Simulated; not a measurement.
ScCuO2 in space group R-3m (No. 166; Sc on 3b, Cu on 3a, O on 6c) under volume change, the unnamed program at the r²SCAN level (PAW), shape and atoms relaxed at each volume.

```
V (Å³/atom)  E − E(relaxed) (meV/atom)  P (GPa)  gap on the k-mesh (eV)
-----------  -------------------------  -------  ----------------------
11.567                            53.4    16.16                    2.36
11.948                            22.5     9.97                    2.41
12.329                               ?        ?                       ?
12.711                             0.0     0.00                    2.47
13.092                             4.9    -3.99                    2.48
13.473                            18.5    -7.44                    2.48
13.855                               ?        ?                       ?
```

Question: Fill in the missing entries.

Answer: 
- 13.855, E − E(relaxed) (meV/atom): 39.8
- 13.855, P (GPa): -10.39
- 13.855, gap on the k-mesh (eV): 2.47
- 12.329, E − E(relaxed) (meV/atom): 5.4
- 12.329, P (GPa): 4.62
- 12.329, gap on the k-mesh (eV): 2.44

Question: What does a third-order Birch–Murnaghan fit give for V₀, B₀ and B′?

Answer: V₀ = 12.71 Å³/atom, B₀ = 143 GPa, B′ = 3.9.

The first step of the workflow began from a Materials Project structure, measured or hypothetical; the Crystallography Open Database files this formula in space group No. 166, but the cells were not matched. Whether it is the stable phase at ambient conditions was not checked. The cell was relaxed with r²SCAN under the symmetry of its start; its stability against distortions is not shown here. No spin polarisation was allowed. No Hubbard U is applied.

Potentials: the later of the program's two PAW sets.
